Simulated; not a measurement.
**From formation energies to a reaction energy: Sb5Se**

All numbers below come from DFT PBE, scalar-relativistic, plane waves, PAW. Settings: cutoff 420 eV, Γ-centred meshes spaced at most about 0.3 Å⁻¹, and about 0.25 Å⁻¹ or finer for metals (2π included), Gaussian smearing. No spin polarisation.

Formation energies are uncorrected and refer to the elements' standard structures at the same level.

These are static total energies at zero pressure. No dispersion correction is applied, so the spacing and binding between layers, chains or molecules are poorly described (Sb2Se3 Pnma). Spin–orbit coupling, which can matter for Sb, is left out. The reference form of Se is held partly by dispersion forces, which this level lacks.

A trial structure of Sb5Se (reached from: random cell; relaxed: space group P6/mmm (No. 191), a = 6.699 Å, c = 4.858 Å) has a formation energy of 0.339 eV/atom. At its composition the lowest mixture among the elements and 2 reference phases computed alike (others may be missing) consists of these:

```json
{"phase": "Sb (solid)", "source": "element", "ΔE_f (eV/atom)": "-0.002"}
{"phase": "Sb2Se3 (Pnma)", "source": "Materials Project", "ΔE_f (eV/atom)": "-0.263"}
```

The lowest database cell of Sb (-0.002) lies slightly below the reference, hence the non-zero entry.

Problem. Write the balanced decomposition and find its energy per atom, per formula unit and per mole of formula units.

Solution. Balancing Sb and Se gives 3 Sb5Se → 13 Sb + Sb2Se3. The left side holds 18 atoms, and the products take 13/18 (Sb) and 5/18 (Sb2Se3) of them. The mixture therefore lies at 13/18 × (-0.002) + 5/18 × (-0.263) = -0.075 eV/atom. The reaction energy is -0.075 − (0.339) = -0.414 eV/atom. Times 6 atoms that is -2.484 eV per Sb5Se, and times 96.485 it is -240 kJ per mole of Sb5Se. Decomposition is downhill, so the trial structure is unstable against this mixture.
